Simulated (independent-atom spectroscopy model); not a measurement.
Calculated for a thin film: kinematic factor at the mean atomic weight, Rutherford cross section in the laboratory frame with L'Ecuyer screening, area = atoms × cross section. Energy loss, isotope splitting and nuclear resonances are left out, resolution is ideal, and atoms about as light as the ion give no peak. Conditions: 0.3 MeV ¹H ions, scattering angle 160°.

Question: Which composition gives this spectrum?

```csv
energy (keV),relative intensity
282.1,7.0
285.5,67.5
290.3,20.6
292.6,100.0
```

In this model the signal per atom, relative to the largest, is 0.211 for the peak at 282.1, 0.289 for the peak at 285.5, 0.618 for the peak at 290.3, 1.00 for the peak at 292.6.

A. Gd₃CuSnSe₇
B. Gd₂Cu₂SnSe₁₄
C. Gd₂CuSn₂Se₇
D. Gd₂CuSnSe₁₄

Answer: A. Assignments: 282.1 Cu, 285.5 Se, 290.3 Sn, 292.6 Gd. Intensity over signal per atom gives Cu 7.0/0.211 ≈ 33, Se 67.5/0.289 ≈ 230, Sn 20.6/0.618 ≈ 33, Gd 100.0/1.00 ≈ 100, in the ratio 1 : 7 : 1 : 3.
